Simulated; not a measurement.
**Two inputs for K₃BePCO₇**

Cell: a Materials Project structure (computed, not necessarily an observed phase), taken as it stands.

```cif
data_K3BePCO7
_symmetry_space_group_name_H-M 'P2_1/m'
_symmetry_Int_Tables_number 11
_cell_length_a 5.2501
_cell_length_b 8.3631
_cell_length_c 9.2609
_cell_angle_alpha 90.000
_cell_angle_beta 93.876
_cell_angle_gamma 90.000
loop_
_atom_site_label
_atom_site_type_symbol
_atom_site_symmetry_multiplicity
_atom_site_Wyckoff_symbol
_atom_site_fract_x
_atom_site_fract_y
_atom_site_fract_z
K1 K 2 e 0.7501 0.7500 0.9124
K2 K 4 f 0.2492 0.9956 0.7084
Be Be 2 e 0.7889 0.2500 0.6215
P P 2 e 0.7307 0.7500 0.5631
C C 2 e 0.6927 0.2500 0.8911
O13 O 2 e 0.2306 0.7500 0.9732
O14 O 2 e 0.8660 0.2500 0.7914
O15 O 2 e 0.4571 0.2500 0.8481
O16 O 4 f 0.7445 0.9032 0.6545
O18 O 2 e 0.4748 0.7500 0.4641
O19 O 2 e 0.0399 0.2500 0.5390
```

One atom of each set is listed.

Reference run. Level of theory: DFT, PBE, plane waves and PAW, scalar-relativistic, 420 eV cutoff, Γ-centred 4×3×3 k-points, Fermi–Dirac smearing 0.02 eV.

Problem. The input is changed as follows: `scf.occupations.method`: fermi_dirac → gaussian; `scf.occupations.width`: 0.02 → 0.001; `basis.ecutwfc`: not typed → 250 eV; `kpoints.mp_grid.grid`: [4, 3, 3] → [1, 1, 1]. What happens to V_zz (10²¹ V/m²) and η?

Solution. 

```
site  V_zz reference  η reference  V_zz changed  η changed
  K1            5.06         0.63          5.55       0.33
  K2           -2.30         0.92         -3.59       0.37
  Be            1.00         0.31          1.06       0.20
   P           -3.92         0.63         -4.23       0.32
   C            2.51         0.49          1.69       0.36
 O13          -12.61         0.89        -12.83       0.85
 O14           12.64         0.46         11.69       0.50
 O15          -13.09         0.69        -11.37       0.73
 O16            8.18         0.07          7.93       0.15
 O18           10.99         0.05         10.01       0.19
 O19           10.76         0.13          9.68       0.27
```

The largest change of V_zz is on O15, from -13.09 to -11.37. In per cent, |V_zz| changes by +10 to +57 on K, +6 on Be, +8 on P, -33 on C, -13 to +2 on O (all sites that start above 0.5). Where |V_zz| stays above 0.1, η moves most on K2, from 0.92 to 0.37. At these positions the changed run has forces up to 0.6 eV/Å, so its atoms aren't at their own equilibrium. SCF iterations: 8 and 9. New warnings: cutoff below recommended. In the changed run the cutoff of 250 eV lies below the one recommended for these PAW files and the k-mesh is coarser than the standard one, so its values aren't converged ones.

On the reference run: The largest force is 0.3 eV/Å, so the atoms aren't at the calculated equilibrium and relaxing them would move these values.

Of two timed runs behind this (inputs of 26 atoms), the shorter took 9.8 s of wall time and the longer 2.2 min, on one thread of Arm Neoverse N1. Launch command: `dft run input.yaml --threads 1 --pin off --max-ram 2560MiB --backend cpu --events-out ev --progress --plain --runs-dir out`. The hosts were shared, and the program was a development build.
